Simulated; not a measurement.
ScCuO2 (R-3m) was relaxed and computed twice (plane waves, PAW), once with PBE and once with PBEsol.

```json
[
 {"": "cell", "run 1": "a = 3.2022 Å, b = 3.2022 Å, c = 16.9327 Å, α = 90.00°, β = 90.00°, γ = 120.00°", "run 2": "a = 3.2438 Å, b = 3.2438 Å, c = 17.1455 Å, α = 90.00°, β = 90.00°, γ = 120.00°"},
 {"": "gap (eV)", "run 1": "2.19", "run 2": "2.24"},
 {"": "ΔH_f (eV/atom)", "run 1": "-2.38", "run 2": "-2.35"},
 {"": "B₀ by P(V) fit (GPa)", "run 1": "141", "run 2": "129"},
 {"": "electron conductivity mass (mₑ)", "run 1": "0.64", "run 2": "0.71"}
]
```

Task: Which run used which functional?

Result: Run 1 is PBEsol, run 2 is PBE.

Standing as an ambient phase not checked: ScCuO2, R-3m (Sc on 3b, Cu on 3a, O on 6c). All cells were relaxed under the symmetry of their starts (and spin orders); stability against distortions was not tested throughout. Rows with no word on spin ran without spin polarisation.

Potentials: the later of the program's two PAW sets.

The program is a plane-wave DFT code.

Formation energies count from the lowest solids of the elements computed at the same level, not from gases.
